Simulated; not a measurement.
CdSiP₂:
```cif
data_Cd2P4Si2
_chemical_formula_sum 'Cd2 Si2 P4'
_space_group_name_H-M_alt 'P 1'
_space_group_IT_number 1
_cell_length_a 6.60895
_cell_length_b 6.60895
_cell_length_c 6.60895
_cell_angle_alpha 128.962
_cell_angle_beta 128.962
_cell_angle_gamma 75.071
loop_
_space_group_symop_operation_xyz
  'x, y, z'
loop_
_atom_site_label
_atom_site_type_symbol
_atom_site_fract_x
_atom_site_fract_y
_atom_site_fract_z
_atom_site_occupancy
Cd1 Cd 0.75000 0.25000 0.50000 1
Cd2 Cd 0.00000 0.00000 0.00000 1
Si1 Si 0.25000 0.75000 0.50000 1
Si2 Si 0.50000 0.50000 0.00000 1
P1 P 0.17117 0.12500 0.54617 1
P2 P 0.57883 0.62500 0.45383 1
P3 P 0.37500 0.82883 0.95383 1
P4 P 0.87500 0.42117 0.04617 1
```

Relaxed with r²SCAN.

Q: Decompose the optical modes at the zone centre into irreducible representations, and say which are infrared and Raman allowed.

A: Point group -42m: Γ_opt = A1 + 2A2 + 3B1 + 3B2 + 6E. Infrared: B2, E. Raman: A1, B1, B2, E.

Q: Assign frequencies (DFPT, r²SCAN in a plane-wave PAW code; without the LO–TO term).

A: E 69, B1 88, B2 110, E 154, E 250, E 280, A2 296, B2 296, B1 315, A1 322, A2 382, B1 442, E 446, B2 477, E 477 cm⁻¹.

Subscripts of B labels follow the axes of the standard setting.

Space group I-42d (chalcopyrite). The cell was relaxed with r²SCAN under the symmetry of its start.

Potentials: the later of the program's two PAW sets.
